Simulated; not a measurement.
Input:

Input:
```yaml
crystal:
  lattice:
    - [3.1042571696, 0.0, 0.0]
    - [-1.5521285848, 2.6883655687, 0.0]
    - [0.0, 0.0, 10.083946655]
  atoms:
    - { symbol: Al, position: [0.3333333333, 0.6666666667, 0.9886949769] }
    - { symbol: N, position: [0.3333333333, 0.6666666667, 0.1972933305] }
    - { symbol: Si, position: [0.6666666667, 0.3333333333, 0.2532404962] }
    - { symbol: C, position: [0.6666666667, 0.3333333333, 0.4355327473] }
    - { symbol: Si, position: [0.3333333333, 0.6666666667, 0.5031549706] }
    - { symbol: C, position: [0.3333333333, 0.6666666667, 0.6866145275] }
    - { symbol: Si, position: [0.6666666667, 0.3333333333, 0.7546915946] }
    - { symbol: C, position: [0.6666666667, 0.3333333333, 0.9352613563] }
kpoints:
  mp_grid: { grid: [15, 15, 4] }
basis: { xc_grid: 2 }
hamiltonian:
  xc: pbesol
  pseudopotentials: { paw: { folder: ./paw }, kind: paw }
scf:
  occupations: { method: gaussian, width: 0.05 }
relax:
  f_tol: 0.002
  max_steps: 60
  cell: { stress_tol: 0.03 }
output: { eigenvalues: true }
```

Output (shortened):

```
Pseudopotential: Al, paw, valence charge 3
Pseudopotential: N, paw, valence charge 5
Pseudopotential: Si, paw, valence charge 4
Pseudopotential: C, paw, valence charge 4
Functional definition: PBEsol
Crystal: 8 atoms, lattice volume = 84.154 Å³
Basis set: ecut = 420 eV, 1653 PW (Γ), exchange–correlation on 48×48×144 points (8 copies of the dense FFT grid, shifted against one another)
Bands: 24, of which v1, the nominal top of the filled ones, is band 16 counted from 1 (15 counted from 0)
Symmetry: 6 space group operations
Space group: P3m1 (ITA 156), of the structure as read, at distance tolerance 4.4e-5 Å
k-points: 100 of 900 (time reversal used)
SCF 1 converged in 11 iterations: F = -3509.629043 eV  dr2 = 5.59e-8
relax step   1: F+E_penalty+E_count = -3509.62904263 eV  Δ(F+E_penalty+E_count) = +0.000e0 eV  max|allowed force component| = 1.290e-1 eV/Å  Δτ_max = 0.0000 Å  P = +0.007 GPa  Ω = 84.154 Å³  (11 SCF iters, dr2 threshold 1.00e-7 eV, accepted)
Crystal: 8 atoms, lattice volume = 84.162 Å³
SCF 2 converged in 6 iterations: F = -3509.629876 eV  dr2 = 3.77e-9
relax step   2: F+E_penalty+E_count = -3509.62987642 eV  Δ(F+E_penalty+E_count) = -8.338e-4 eV  max|allowed force component| = 8.590e-2 eV/Å  Δτ_max = 0.0040 Å  P = -0.022 GPa  Ω = 84.162 Å³  energy of the carried Pulay correction = -8.883e-6 eV  (6 SCF …
Crystal: 8 atoms, lattice volume = 84.146 Å³
SCF 3 converged in 6 iterations: F = -3509.630338 eV  dr2 = 2.73e-9
relax step   3: F+E_penalty+E_count = -3509.63033824 eV  Δ(F+E_penalty+E_count) = -4.618e-4 eV  max|allowed force component| = 2.236e-2 eV/Å  Δτ_max = 0.0066 Å  P = +0.019 GPa  Ω = 84.146 Å³  energy of the carried Pulay correction = +9.346e-6 eV  (6 SCF …
Crystal: 8 atoms, lattice volume = 84.173 Å³
SCF 4 converged in 6 iterations: F = -3509.630344 eV  dr2 = 4.37e-10
relax step   4: F+E_penalty+E_count = -3509.63034397 eV  Δ(F+E_penalty+E_count) = -5.727e-6 eV  max|allowed force component| = 1.055e-2 eV/Å  Δτ_max = 0.0021 Å  P = -0.017 GPa  Ω = 84.173 Å³  energy of the carried Pulay correction = -2.118e-5 eV  (6 SCF …
Crystal: 8 atoms, lattice volume = 84.158 Å³
SCF 5 converged in 6 iterations: F = -3509.630377 eV  dr2 = 1.07e-10
relax step   5: F+E_penalty+E_count = -3509.63037673 eV  Δ(F+E_penalty+E_count) = -3.276e-5 eV  max|allowed force component| = 7.159e-3 eV/Å  Δτ_max = 0.0008 Å  P = +0.004 GPa  Ω = 84.158 Å³  energy of the carried Pulay correction = -4.496e-6 eV  (6 SCF …
Crystal: 8 atoms, lattice volume = 84.163 Å³
SCF 6 converged in 6 iterations: F = -3509.630374 eV  dr2 = 9.86e-12
relax step   6: F+E_penalty+E_count = -3509.63037370 eV  Δ(F+E_penalty+E_count) = +3.025e-6 eV  max|allowed force component| = 1.054e-3 eV/Å  Δτ_max = 0.0004 Å  P =  0.000 GPa  Ω = 84.163 Å³  energy of the carried Pulay correction = -9.255e-6 eV  (6 SCF …
Crystal: 8 atoms, lattice volume = 84.163 Å³
SCF 7 converged in 6 iterations: F = -3509.630362 eV  dr2 = 1.68e-12
relax step   7: F+E_penalty+E_count = -3509.63036182 eV  Δ(F+E_penalty+E_count) = +1.188e-5 eV  max|allowed force component| = 1.061e-3 eV/Å  Δτ_max = 0.0000 Å  P = +0.000 GPa  Ω = 84.163 Å³  stress off target by 4.99e-3 GPa  SCF on the basis re-selected at …
SCF converged after 6 iterations
Free energy (F): -3509.630362 eV
Harris-Foulkes:  -3509.630362 eV  (|F-HF|=4.55e-13)
Internal energy: -3509.629099 eV  (E = F + TS)
E sigma→0 (E₀):  -3509.629730 eV
Entropy (-TS):   -0.001263 eV (-0.158 meV/atom)
Fermi energy:    10.378284 eV
--- Per-component energies (eV) ---
  E_band       = 91.302564
  E_kinetic    = 552.389663
  E_local      = -518.676730  (includes V_loc(G=0)·N_el)
  E_nonlocal   = 180.876727
  E_hartree    = 179.762528
  E_xc         = -411.240550
  E_vxc        = -430.504316  (∫ρ·V_xc dr)
  E_paw        = -2361.815535  (= ΣΔE_a)
  E_vpaw       = -52.308838  (= ΣTr[D̂ρ^β])
  E_aug_tail   = 0.000993  (compensation charges beyond the density's cutoff)
  E_ewald      = -1131.131416
  E_core_change = 0.205221  (= ΣΔE_core)
  E_smearing   = -0.001263  (= −TS)
  E_closure    = 0.000000  (closes the sum)
  Σ components = -3509.630362   (vs F -3509.630362, Δ=0.00e0)
--- Forces (eV/Å), atoms counted from 1 ---
  atom   1  Al     0.00000000     0.00000000     0.00030577
  atom   2  N      0.00000000     0.00000000     0.00060802
  atom   3  Si     0.00000000     0.00000000    -0.00088492
  atom   4  C      0.00000000     0.00000000     0.00038172
  atom   5  Si     0.00000000     0.00000000     0.00039604
  atom   6  C      0.00000000     0.00000000    -0.00105191
  atom   7  Si     0.00000000     0.00000000     0.00106107
  atom   8  C      0.00000000     0.00000000    -0.00081470
  max |Σ_I F_I| component: 1.08e-6 eV/Å
--- Stress (GPa, compression-positive) ---
        0.002587       0.000000       0.000000
        0.000000       0.002587       0.000000
        0.000000       0.000000      -0.004993
  P = ⅓ Tr σ = 0.0001 GPa (0.001 kbar)
--- Band table (eV; the first three rows and the last of 100) ---
  k-point 0: bands = ["-9.2396", "-5.7499", "-4.3858", "-1.8655", "0.4706", "4.4481", "4.5559", "4.5559", "4.6456", "7.8805", "7.8805", "8.5738", "8.9546", "8.9546", "10.3862", "10.5214", "10.5214", "13.8732", "14.5321", "14.5321", "15.2093", "15.9668", "16.0267", "16.0267"]
  k-point 1: bands = ["-9.2392", "-5.7724", "-4.3087", "-2.0545", "0.8581", "3.3199", "4.5560", "4.5560", "5.7981", "7.8797", "7.8797", "8.1596", "8.9561", "8.9561", "10.5222", "10.5222", "10.5290", "13.8885", "14.5160", "14.5160", "15.2046", "15.9328", "16.0503", "16.0503"]
  k-point 2: bands = ["-9.2389", "-5.7937", "-4.2268", "-2.2274", "1.4044", "2.5549", "4.5559", "4.5559", "6.6564", "7.5210", "7.8787", "7.8787", "8.9574", "8.9574", "10.5229", "10.5229", "10.6454", "13.9010", "14.5004", "14.5004", "15.2430", "15.8045", "16.0735", "16.0735"]
  k-point 99: bands = ["-7.0319", "-2.6013", "-1.4407", "-0.4556", "0.3358", "0.8013", "1.6525", "2.7678", "2.9990", "3.8334", "4.4245", "5.4769", "5.8825", "6.4237", "7.2890", "7.4111", "11.7934", "13.3386", "14.6022", "15.0143", "15.3255", "15.5210", "16.2516", "16.9501"]
--- Relaxed structure (6 steps of the walk, 6 accepted, 1 SCFs on fresh bases) ---
  F+E_penalty+E_count = -3509.63036182 eV   max|allowed force component| = 1.061e-3 eV/Å   (the final SCF, on the basis selected at the relaxed cell)
  cell:  # Å, volume = 84.1626 Å³
    - [3.1067554149678624, 1.8490730419382044e-19, 1.6195646955335271e-19]
    - [-1.5533777074839312, 2.690529112707034, 0.0]
    - [5.261034476840149e-19, 0.0, 10.068723214270136]
  atoms:
    - { symbol: Al, position: [0.33333333333333337, 0.6666666666666667, 0.9875888537259773] }
    - { symbol: N, position: [0.33333333333333337, 0.6666666666666667, 0.19729121507879055] }
    - { symbol: Si, position: [0.6666666666666666, 0.33333333333333337, 0.25287495938160554] }
    - { symbol: C, position: [0.6666666666666666, 0.33333333333333337, 0.4354384224049375] }
    - { symbol: Si, position: [0.33333333333333337, 0.6666666666666667, 0.5033414302214804] }
    - { symbol: C, position: [0.33333333333333337, 0.6666666666666667, 0.686879352314717] }
    - { symbol: Si, position: [0.6666666666666666, 0.33333333333333337, 0.755212190481492] }
    - { symbol: C, position: [0.6666666666666666, 0.33333333333333337, 0.9358575762910004] }
```

Cost: very roughly 3 core-minutes on shared cores.

The start of the workflow was typed in or built on a structure type; neither database checked (COD, Materials Project) lists it. Its standing as an ambient phase is unchecked. The cell was relaxed with PBEsol under the symmetry of its start; whether a distortion lowers the energy is not shown.

Potentials: the earlier of the program's two PAW sets. The files were generated under PBE; for other functionals the program regenerates the frozen cores, and for LDA and PBEsol the local potential too.

The program is a plane-wave DFT code.
